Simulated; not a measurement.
Data:

YSiNO2:
```cif
data_NO2SiY
_chemical_formula_sum 'Y1 Si1 N1 O2'
_space_group_name_H-M_alt 'P 1'
_space_group_IT_number 1
_cell_length_a 3.57481
_cell_length_b 3.57481
_cell_length_c 3.68476
_cell_angle_alpha 90.000
_cell_angle_beta 90.000
_cell_angle_gamma 90.000
loop_
_space_group_symop_operation_xyz
  'x, y, z'
loop_
_atom_site_label
_atom_site_type_symbol
_atom_site_fract_x
_atom_site_fract_y
_atom_site_fract_z
_atom_site_occupancy
Y1 Y 0.00000 0.00000 0.50000 1
Si1 Si 0.50000 0.50000 0.00000 1
N1 N 0.50000 0.50000 0.50000 1
O1 O 0.50000 0.00000 0.00000 1
O2 O 0.00000 0.50000 0.00000 1
```

This is the PBEsol-relaxed structure.

Task: All from the unnamed program at the PBEsol level (PAW), unless another level is named. Predict the electron effective mass with spin–orbit coupling.

Result: 0.33, 0.33, 0.39 mₑ (principal values).

Task: And the smallest direct gap on the standard path?

Result: 2.06 eV.

Task: And the HSE06 gap on the PBEsol cell?

Result: 2.89 eV.

Task: Give the formation energy from the elements (no fitted shifts).

Result: -2.40 eV/atom.

Task: Next, the weight of the conduction-edge state by species (Voronoi cells)?

Result: Y 62 %, O 20 %, N 17 %.

Space group P4/mmm. The start of the workflow was typed in or built on a structure type; neither database checked (COD, Materials Project) lists it. COD files the formula under space group No. 15, 63, so this cell is another polymorph or a model. Whether it is the stable phase at ambient conditions was not checked. The cell was relaxed with PBEsol under the symmetry of its start. At this level the phase is dynamically unstable (imaginary phonons). No spin polarisation was allowed. The references are the lowest solids computed at this level, not always the standard phases (solids in place of the gases). Spin–orbit coupling is left out wherever it is not named.

Potentials: the earlier of the program's two PAW sets. The files were generated under PBE; for other functionals the program regenerates the frozen cores, and for LDA and PBEsol the local potential too.
